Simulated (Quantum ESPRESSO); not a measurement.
# Electric field gradients in BiBrO

```yaml
crystal:
  lattice:
    - [3.92783, 0.00000, 0.00000]
    - [0.00000, 3.92783, 0.00000]
    - [0.00000, 0.00000, 8.39432]
  atoms:
    - { symbol: Bi, position: [0.00000, 0.50000, 0.85144] }
    - { symbol: Bi, position: [0.50000, 0.00000, 0.14856] }
    - { symbol: Br, position: [0.50000, 0.00000, 0.66529] }
    - { symbol: Br, position: [0.00000, 0.50000, 0.33471] }
    - { symbol: O, position: [0.00000, 0.00000, 0.00000] }
    - { symbol: O, position: [0.50000, 0.50000, 0.00000] }
```
The cell comes from the Materials Project (a computed structure). It is BiBrO in P4/nmm; whether this form has been observed was not checked. Stability against distortions was not tested. Forces on the atoms reach 0.27 eV/Å at this level. The layers lie 2.8 Å apart; this gap hangs on dispersion, and neither it nor the stacking was checked against the measured crystal.

Convention: |Vzz| is the largest principal value, η_Q = (Vxx − Vyy)/Vzz, |C_Q| = |eQVzz/h|. Cores are frozen. Against all-electron runs on small test molecules, this scheme's |Vzz| missed by −5 % on Br, −2 to +6 % on O. Bi had no test against all-electron runs. Spin–orbit coupling is left out, a limit on Bi.

Quadrupole moments taken as inputs (sizes, barn, from the tables of PySCF and pymatgen): ²⁰⁹Bi 0.516, ⁷⁹Br 0.313, ¹⁷O 0.0256.

### Question
What do the calculations give at each independent site (field gradients by the PAW reconstruction of the field gradient on a scalar-relativistic PBE ground state (a modified build of Quantum ESPRESSO, JTH datasets), 22.5 Ha, k-mesh 6×6×3 through Γ)?

### Answer
```
site             site symmetry  Vzz (10²¹ V/m²)   η_Q  ∣C_Q∣ (MHz)
---------------  -------------  ---------------  ----  -----------
Bi (atoms 1, 2)            4mm            -8.88  0.00  111 (²⁰⁹Bi)
Br (atoms 3, 4)            4mm            -5.79  0.00  43.8 (⁷⁹Br)
O (atoms 5, 6)            -4m2            -0.62  0.00   0.38 (¹⁷O)
```
